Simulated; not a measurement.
How far is this Zn2S from the hull?

Theory: DFT PBE, scalar-relativistic, plane waves, PAW. Settings: cutoff 420 eV, Γ-centred meshes spaced at most about 0.3 Å⁻¹, and about 0.25 Å⁻¹ or finer for metals (2π included), Gaussian smearing. No spin polarisation.

Formation energies are uncorrected and refer to the elements' standard structures at the same level.

These are static total energies at zero pressure. The reference form of S is held partly by dispersion forces, which this level lacks.

The competitors are the elements and 3 reference phases of this chemical system (from databases or known types: ZnS, ZnS2, ZnS3), relaxed at the same level; other known phases may be missing.

The candidate was reached from: a relaxed cell, shaken at random and relaxed again.

```cif
data_structure
_symmetry_space_group_name_H-M 'P3m1'
_symmetry_Int_Tables_number 156
_cell_length_a 3.9255
_cell_length_b 3.9255
_cell_length_c 8.9809
_cell_angle_alpha 90.000
_cell_angle_beta 90.000
_cell_angle_gamma 120.000
_cell_volume 119.85
loop_
_atom_site_label
_atom_site_type_symbol
_atom_site_symmetry_multiplicity
_atom_site_Wyckoff_symbol
_atom_site_fract_x
_atom_site_fract_y
_atom_site_fract_z
_atom_site_occupancy
Zn1 Zn 1 b 0.33333 0.66667 0.87445 1
Zn2 Zn 1 c 0.66667 0.33333 0.21802 1
Zn3 Zn 1 c 0.66667 0.33333 0.51014 1
Zn4 Zn 1 a 0.00000 0.00000 0.32621 1
S1 S 1 b 0.33333 0.66667 0.61084 1
S2 S 1 c 0.66667 0.33333 0.96034 1
```

Problem. Is it stable, and against what?

Solution. Not stable. Its formation energy is -0.333 eV/atom. The lowest competing mixture at this composition is this:

```json
{"phase": "Zn", "space group": "-", "source": "element", "share of atoms": "0.3333", "ΔE_f (eV/atom)": "-0.0039"}
{"phase": "ZnS", "space group": "F-43m (No. 216)", "source": "COD", "share of atoms": "0.6667", "ΔE_f (eV/atom)": "-0.822"}
```

The lowest database cell of Zn (-0.0039) lies slightly below the reference, hence the non-zero entry.

The mixture lies at -0.549 eV/atom, and the candidate lies 0.22 eV/atom above it. The candidate matches no cell in the subsets of the Crystallography Open Database and the Materials Project at hand. The margin is far too high for a likely synthesis.
